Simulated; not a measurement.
One atom moved over a plane in HfO₂

Level of theory: DFT LDA, scalar-relativistic, plane waves, PAW. The runs took a 350 eV cutoff, a Γ-centred 8×8×8 mesh and Gaussian smearing (0.05 eV). Spin–orbit coupling is left out, which can shift energies with elements as heavy as these. No spin polarisation. Energies are free energies at this smearing, counted from the undisturbed cell; pressure is positive in compression.

Zero of the scan (as given, not relaxed at this level; it stands at -17.5 GPa; this fluorite-type form isn't the usual structure):

```
CELL_PARAMETERS angstrom
0.00000 2.55750 2.55750
2.55750 0.00000 2.55750
2.55750 2.55750 0.00000
ATOMIC_POSITIONS crystal
Hf 0.00000 0.00000 0.00000
O 0.25000 0.25000 0.25000
O 0.75000 0.75000 0.75000
```

Atom 1 (Hf) is moved by p along (0.707, 0.707, 0.000) and q along (0.000, 0.000, 1.000) (Å), all else fixed. Points are written (p, q).

p was sampled at -0.600, -0.300, 0.000, 0.300, 0.600 and q at -0.600, -0.300, 0.000, 0.300, 0.600.

Q: Where on the computed points is the energy highest, and how high?

A: At (-0.600, -0.600), (-0.600, 0.600), (0.600, -0.600), (0.600, 0.600): 8.87 eV/cell.

Q: Away from (0, 0), which computed point is lowest?

A: (0.000, -0.300), (0.000, 0.300): 0.19 eV/cell.

The map, in eV/cell:

```
 p \ q  -0.600  -0.300  0.000  0.300  0.600
-0.600    8.87    3.48   1.84   3.48   8.87
-0.300    2.45    0.67   0.21   0.67   2.45
 0.000    1.27    0.19   0.00   0.19   1.27
 0.300    2.45    0.67   0.21   0.67   2.45
 0.600    8.87    3.48   1.84   3.48   8.87
```

Cost: 9 runs of about 0.82 core-minutes in all, on Arm Neoverse V2 (shared hosts).